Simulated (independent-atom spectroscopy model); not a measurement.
Simulated microprobe data: single-scattering Monte Carlo (8000 tracks, Dirac elastic cross sections, Joy-Luo stopping), k-ratios against notional pure-element standards, absorption on the way out, no fluorescence or Coster-Kronig feeding. H to Be give no line.

Question: At 10 keV and take-off angle 40° a compound of density 7.945 g/cm³ gives the k-ratios La Lα 0.260, Ag Lα 0.225, Sb Lα 0.480. It holds only these elements. What is its simplest formula?

Answer: The composition follows by iterating the matrix correction: LaAgSb₂, with mass fractions La 28.3 %, Ag 22.0 %, Sb 49.7 %. The matrix corrections, mass fraction over k-ratio, are La 1.09, Ag 0.98, Sb 1.03; the escaping fractions of the generated X-rays are La 0.93, Ag 0.92, Sb 0.92.

Run: 0.44 s of CPU time on 1 thread of Intel(R) Xeon(R) Processor @ 2.60GHz (shared host), peak memory 0.87 GiB. The time includes the standards where they had not yet been cached.
